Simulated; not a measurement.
Co3O4 in space group Fd-3m (No. 227; Co on 16d, Co on 8a, O on 32e), plane-wave PAW r²SCAN, all energies at zero smearing, with the estimated change up to a 700 eV cutoff added, with one set of potentials and settings (totals compare only within such a set). Cell of 14 atoms (6 Co, 8 O): -35336.355 eV.

```
element                             reference phase  E (eV/atom)
-------  ------------------------------------------  -----------
Co       Fm-3m, 1 atoms in the cell, spin-polarised   -5131.5584
O         C2/m, 4 atoms in the cell, spin-polarised    -566.0281
```

Formation energy per atom, worked out: (-35336.355 − 6×(-5131.5584) − 8×(-566.0281))/14 = -1.341 eV/atom (-129 kJ per mol of atoms), at 0 K, without zero-point energy or fitted corrections.

The first step of the workflow began from a Materials Project structure, measured or hypothetical; the Crystallography Open Database files this formula in space group No. 227, but the cells were not matched. Whether it is the stable phase at ambient conditions was not checked. The cell was relaxed with r²SCAN under the symmetry of its start, as lowered by the spin order; whether a distortion lowers the energy is not shown. The final state is antiferromagnetic, chosen from 2 collinear starts compared on coarse meshes (ties went to the first, and starts can fall back to one state), not a proven ground state. Other orbital occupations within this spin state were not tried. No Hubbard U is applied. The references are the lowest solids computed at this level, not always the standard phases (solids in place of the gases).

Potentials: the later of the program's two PAW sets.
